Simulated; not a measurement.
Input file for the program:

Input:
```yaml
crystal:
  lattice:
    - [5.5718486948, 0.0, 0.0]
    - [-2.7859243474, 4.8253625157, 0.0]
    - [0.0, 0.0, 18.4732179228]
  atoms:
    - { symbol: Cs, position: [0.0, 0.0, 0.0] }
    - { symbol: Cs, position: [0.0, 0.0, 0.5] }
    - { symbol: Cs, position: [0.3333333333, 0.6666666667, 0.25] }
    - { symbol: Cs, position: [0.6666666667, 0.3333333333, 0.75] }
kpoints:
  mp_grid: { grid: [9, 9, 3] }
  band_path:
    path:
      - [[0.0, 0.0, 0.0], [0.5, 0.0, 0.0], [0.3333333333, 0.3333333333, 0.0], [0.0, 0.0, 0.0], [0.0, 0.0, 0.5], [0.5, 0.0, 0.5], [0.3333333333, 0.3333333333, 0.5], [0.0, 0.0, 0.5]]  # Γ-M-K-Γ-A-L-H-A
      - [[0.5, 0.0, 0.5], [0.5, 0.0, 0.0]]  # L-M
      - [[0.3333333333, 0.3333333333, 0.5], [0.3333333333, 0.3333333333, 0.0]]  # H-K
    npoints: 12
hamiltonian:
  xc: r2scan
  pseudopotentials: { kind: paw }
scf:
  n_extra_bands: 8
  convergence: { dr2_threshold: 0.0000000001 }
  occupations: { method: gaussian, width: 0.1 }
checkpoint: { write: metal.run }
output:
  forces: true
  stress: true
  eigenvalues: true
  cutoff_correction: 700 eV
  dos:
    e_range: [-15.0, 12.0]
    de: 0.05
    nscf_kmesh: { grid: [13, 13, 4] }
    projected: { site_lists: { cell: [Cs] } }
```

Output (shortened):

```
Pseudopotential: Cs, paw, valence charge 9
Functional definition: r2SCAN
Crystal: 4 atoms, lattice volume = 496.674 Å³
Basis set: ecut = 500 eV, 12625 PW (Γ), exchange–correlation on 180×180×540 points (64 copies of the dense FFT grid, shifted against one another)
Bands: 26, of which v1, the nominal top of the filled ones, is band 18 counted from 1 (17 counted from 0)
Symmetry: 24 space group operations
Space group: P63/mmc (ITA 194), of the structure as read, at distance tolerance 7.9e-5 Å
k-points: 24 of 243
SCF iter   1: F=—  HF=-22743.690050 eV  |F-HF|=—  |Δ(HF+E_count)|=         —  Δρ=2.13e-3  dr2=2.86e-2  dr2_τ=6.48e-4  ethr=1.77e-3  ⟨swp⟩=9.5  Hψ=3606  notcnv=0
preconditioner: auto → Kerker (q_TF=auto, 1.762 Å⁻¹)
SCF iter   2: F=—  HF=-22743.699386 eV  |F-HF|=—  |Δ(HF+E_count)|=   9.34e-3  Δρ=1.12e-3  dr2=9.57e-3  dr2_τ=3.75e-4  ethr=7.93e-5  ⟨swp⟩=2.0  Hψ=1395  notcnv=0  defer=45
SCF iter   3: F=—  HF=-22743.702129 eV  |F-HF|=—  |Δ(HF+E_count)|=   2.74e-3  Δρ=2.92e-4  dr2=1.52e-3  dr2_τ=3.06e-5  ethr=2.66e-5  ⟨swp⟩=2.0  Hψ=948  notcnv=0  defer=45
SCF iter   4: F=—  HF=-22743.702978 eV  |F-HF|=—  |Δ(HF+E_count)|=   8.49e-4  Δρ=1.18e-4  dr2=2.19e-4  dr2_τ=6.03e-6  ethr=4.22e-6  ⟨swp⟩=2.0  Hψ=1015  notcnv=0  defer=45
SCF iter   5: F=—  HF=-22743.702940 eV  |F-HF|=—  |Δ(HF+E_count)|=   3.76e-5  Δρ=2.55e-5  dr2=8.28e-6  dr2_τ=1.47e-7  ethr=6.07e-7  ⟨swp⟩=2.0  Hψ=928  notcnv=0  defer=45
SCF iter   6: F=—  HF=-22743.702950 eV  |F-HF|=—  |Δ(HF+E_count)|=   9.66e-6  Δρ=1.49e-5  dr2=5.11e-6  dr2_τ=8.05e-9  ethr=2.30e-8  ⟨swp⟩=2.0  Hψ=1025  notcnv=0  defer=45
SCF iter   7: F=—  HF=-22743.702951 eV  |F-HF|=—  |Δ(HF+E_count)|=   1.52e-6  Δρ=3.82e-6  dr2=2.83e-7  dr2_τ=7.86e-10  ethr=1.42e-8  ⟨swp⟩=2.0  Hψ=933  notcnv=0  defer=45
SCF iter   8: F=—  HF=-22743.703006 eV  |F-HF|=—  |Δ(HF+E_count)|=   5.47e-5  Δρ=1.08e-6  dr2=2.10e-8  dr2_τ=4.99e-11  ethr=7.87e-10  ⟨swp⟩=2.0  Hψ=933  notcnv=0  defer=45
SCF iter  11: F=-22743.703006 eV  HF=-22743.703006 eV  |F-HF|=1.09e-11  |Δ(HF+E_count)|=  3.75e-10  Δρ=5.21e-8  dr2=6.48e-11  dr2_τ=1.55e-13  ethr=1.00e-12  ⟨swp⟩=13.5  Hψ=3277  notcnv=0
SCF 1 converged in 11 iterations: F = -22743.703006 eV  dr2 = 6.48e-11
NSCF: frozen V_eff on 111 k-points
pass on a band path, mesh or list of k-points …
NSCF: frozen V_eff on 63 k-points
SCF converged after 11 iterations
Free energy (F): -22743.703006 eV
Harris-Foulkes:  -22743.703006 eV  (|F-HF|=1.09e-11)
Internal energy: -22743.679703 eV  (E = F + TS)
E sigma→0 (E₀):  -22743.691355 eV
Entropy (-TS):   -0.023303 eV (-5.826 meV/atom)
Estimated correction to a cutoff of 700 eV: -0.000617 eV
Fermi energy:    2.015753 eV
--- Per-component energies (eV) ---
  E_band       = -399.386789
  E_kinetic    = 562.928291
  E_local      = -1628.535181  (includes V_loc(G=0)·N_el)
  E_nonlocal   = 117.053134
  E_hartree    = 571.647133
  E_xc         = -643.298371
  E_vxc        = -542.194725  (∫ρ·V_xc dr)
  E_paw        = -20373.214981  (= ΣΔE_a)
  E_vpaw       = -79.175072  (= ΣTr[D̂ρ^β])
  E_aug_tail   = -0.000001  (compensation charges beyond the density's cutoff)
  E_vtau       = 27.242478  (kinetic-family band-sum trace: ∫τ·v_τ [+ j·A + Jᵃ·Aᵃ] dr)
  E_ewald      = -1350.459244
  E_core_change = 0.199517  (= ΣΔE_core)
  E_smearing   = -0.023303  (= −TS)
  E_closure    = 0.000000  (closes the sum)
  Σ components = -22743.703006   (vs F -22743.703006, Δ=0.00e0)
  [band-id]    e_kinetic+e_local+e_nonlocal+2·e_hartree+e_vxc+e_vpaw+e_augmentation_tail+e_vtau = -399.386810   (vs E_band -399.386789, Δ=-2.12e-5)
--- Forces (eV/Å), atoms counted from 1 ---
  atom   1  Cs     0.00000000     0.00000000     0.00000000
  atom   2  Cs     0.00000000     0.00000000     0.00000000
  atom   3  Cs     0.00000000     0.00000000     0.00000000
  atom   4  Cs     0.00000000     0.00000000     0.00000000
  max |Σ_I F_I| component: 5.78e-19 eV/Å
--- Stress (GPa, compression-positive) ---
        0.000033       0.000000       0.000000
        0.000000       0.000033       0.000000
        0.000000       0.000000       0.000479
  P = ⅓ Tr σ = 0.0002 GPa (0.002 kbar)
--- Band table (eV; the first three rows and the last of 24) ---
  k-point 0: bands = ["-22.8298", "-22.8279", "-22.8272", "-22.8253", "-9.3235", "-9.2729", "-9.2719", "-9.2332", "-9.2332", "-9.2268", "-9.2268", "-9.2264", "-9.2264", "-9.2200", "-9.2200", "-9.2199", "0.2899", "0.8861", "0.8866", "2.0519", "2.5605", …
  k-point 1: bands = ["-22.8295", "-22.8287", "-22.8264", "-22.8256", "-9.3167", "-9.2981", "-9.2463", "-9.2323", "-9.2323", "-9.2299", "-9.2299", "-9.2270", "-9.2233", "-9.2233", "-9.2209", "-9.2209", "0.3598", "0.5642", "1.2971", "1.7473", "2.8500", …
  k-point 2: bands = ["-22.8293", "-22.8275", "-22.8269", "-22.8251", "-9.3193", "-9.2740", "-9.2732", "-9.2431", "-9.2363", "-9.2346", "-9.2340", "-9.2301", "-9.2292", "-9.2288", "-9.2217", "-9.2212", "0.4036", "0.9899", "0.9904", "2.1726", "2.5713", …
  k-point 23: bands = ["-22.8241", "-22.8241", "-22.8235", "-22.8235", "-9.3016", "-9.3016", "-9.3010", "-9.2927", "-9.2887", "-9.2887", "-9.2789", "-9.2789", "-9.2514", "-9.2469", "-9.2469", "-9.2428", "2.6249", "2.6249", "2.6812", "2.7315", "2.7315", …
```

Cost: very roughly 4 core-minutes on shared cores.

Space group P6_3/mmc (dhcp (α-La type)). The workflow started from a Materials Project entry (that database holds measured and hypothetical structures alike); the Crystallography Open Database copy checked does not list it. It is not the phase usual at ambient conditions (space group No. 229). The cell was relaxed with r²SCAN under the symmetry of its start; whether a distortion lowers the energy is not shown. Scalar-relativistic: spin–orbit coupling is off unless named, which matters more the heavier the elements.

Potentials: the later of the program's two PAW sets.

The program is a plane-wave DFT code.
